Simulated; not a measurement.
Ti$_{2}$Ga:
```yaml
crystal:
  lattice:
    - [4.53035, 0.00000, 0.00000]
    - [-2.26518, 3.92340, 0.00000]
    - [0.00000, 0.00000, 5.46951]
  atoms:
    - { symbol: Ti, position: [0.66667, 0.33333, 0.25000] }
    - { symbol: Ti, position: [0.33333, 0.66667, 0.75000] }
    - { symbol: Ti, position: [0.00000, 0.00000, 0.00000] }
    - { symbol: Ti, position: [0.00000, 0.00000, 0.50000] }
    - { symbol: Ga, position: [0.66667, 0.33333, 0.75000] }
    - { symbol: Ga, position: [0.33333, 0.66667, 0.25000] }
```

Relaxed with PBE. Special points in fractions of this cell's reciprocal vectors: Γ (0.000, 0.000, 0.000); M (0.500, 0.000, 0.000); K (0.333, 0.333, 0.000); A (0.000, 0.000, 0.500); L (0.500, 0.000, 0.500); H (0.333, 0.333, 0.500).

Problem. List the band energies nearest the Fermi level at these points for PBE (plane waves, PAW).

Solution. In eV from the Fermi level; about four levels below and three above (degenerate sets whole), none deeper than 8.9 eV; points with the same levels are listed once.

| k | below | above |
|---|---|---|
| Γ | -0.85 -0.85 -0.56 -0.56 | 1.43 1.43 1.74 |
| M | -1.13 -1.11 -0.30 -0.10 | 0.09 0.68 0.87 |
| K | -1.34 -1.34 -1.16 -0.39 | 0.02 0.02 0.21 |
| A | -0.37 -0.37 -0.37 -0.37 | 1.25 1.25 2.26 2.26 2.26 2.26 |
| L | -0.21 -0.21 -0.10 -0.10 | 0.71 0.71 1.24 1.24 |
| H | -2.68 -2.68 -1.15 -1.15 | 0.00 0.00 0.02 0.02 |

Space group P6_3/mmc. The first step of the workflow began from a Materials Project structure, measured or hypothetical; the Crystallography Open Database files this formula in space group No. 194, but the cells were not matched. Whether it is the stable phase at ambient conditions was not checked. The cell was relaxed with PBE under the symmetry of its start; its stability against distortions is not shown here. No spin polarisation was allowed. Scalar-relativistic: spin–orbit coupling is off unless named, which matters more the heavier the elements.

Potentials: the later of the program's two PAW sets.
